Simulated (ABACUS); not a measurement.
Consider a self-consistent single point of Ge (Fd-3m, 8 atoms in the cell; from Materials Project mp-32, changed as shown).

```yaml
crystal:
  lattice:
    - [5.56135, 0.00000, 0.00000]
    - [0.00000, 5.56135, 0.00000]
    - [0.00000, 0.00000, 5.56135]
  atoms:
    - { symbol: Ge, position: [0.50000, 0.00000, 0.50000] }
    - { symbol: Ge, position: [0.25000, 0.25000, 0.25000] }
    - { symbol: Ge, position: [0.50000, 0.50000, 0.00000] }
    - { symbol: Ge, position: [0.25000, 0.75000, 0.75000] }
    - { symbol: Ge, position: [0.00000, 0.00000, 0.00000] }
    - { symbol: Ge, position: [0.75000, 0.25000, 0.75000] }
    - { symbol: Ge, position: [0.00000, 0.50000, 0.50000] }
    - { symbol: Ge, position: [0.75000, 0.75000, 0.25000] }
```

Method: PBE, numerical atomic orbitals DZP (confined pseudo-atomic orbitals with Gaussian additions; energy shift 0.003 Ry), PseudoDojo 0.5 standard norm-conserving PBE (tails mended) pseudopotentials (ABACUS).

ABACUS settings:

* **basis**: DZP numerical atomic orbitals, energy shift 0.003 Ry
* **KPT**: Gamma 6 6 6 0 0 0
* **basis_type**: lcao
* **ecutwfc**: 100 Ry
* **smearing_method**: fd
* **smearing_sigma**: 0.00734986 Ry
* **potentials**: PseudoDojo 0.5 standard norm-conserving PBE (tails mended)
* **symmetry**: 1
* **symmetry_prec**: 1e-05
* **ks_solver**: scalapack_gvx
* **scf_nmax**: 100
* **scf_thr**: 1.0e-06
* **mixing_type**: broyden

Q: Estimate, at this level of theory: gap on the k-point mesh and pressure.

A: The run gave:

- Gap on the k-point mesh: 0.45 eV
- Pressure: 9.62 GPa

The gap is read on the k-point mesh of the run and can differ from the gap over the whole zone at this level.

For comparison: a first run was changed to give this one (lattice scaled by 0.98), and from it to this one the free energy goes up by 57.1 meV/atom, the pressure goes from 4.30 to 9.62 GPa and a clean gap of 0.45 eV is found, where there was none.

The atom-centred basis is finite, which shifts total energies, pressures and gaps against plane waves. The structure comes from a collection of computed structures, made at another level of theory; the collection holds predicted forms beside known ones.

Cost on one core: about 40 core-seconds (a rough figure).

The atomic orbitals were generated for these runs; they are not ABACUS's published sets and were checked against plane waves on a few crystals only.

“Tails mended”: in these copies of the files the far tail of each local potential was reset to the Coulomb form.
